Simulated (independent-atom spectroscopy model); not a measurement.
**Angle-resolved photoemission from 0.98 nm IrO₂ on SrTiO₃**

Calculated: angle-resolved photoelectron peak ratio of a uniform film on a substrate, with effective attenuation lengths from TPP-2M inelastic mean free paths (nominal band gaps) corrected for elastic scattering by the single-scattering albedo, Dirac-Hartree-Slater cross sections, magic-angle geometry in the dipole approximation. Angles are from the surface normal. Film IrO₂ (10.45 g/cm³) on SrTiO₃ (5.12 g/cm³), photon energy 1486.7 eV, peaks Ir 4d5/2 (film) and Ti 2p3/2 (substrate).

Attenuation lengths: 1.40 nm for the film peak in the film, 1.25 nm for the substrate peak in the film and 1.69 nm in the substrate.

The ratio is R = R∞·[1 − exp(−d/(L_f cos θ))]/exp(−d/(L_s cos θ)), with L_f and L_s the first two lengths and R∞ = 2.945 the ratio of the bulk signals, which holds the third.

```csv
emission angle (°),film/substrate ratio
0,3.25
10,3.33
20,3.57
30,4.04
40,4.92
45,5.62
50,6.62
55,8.15
```
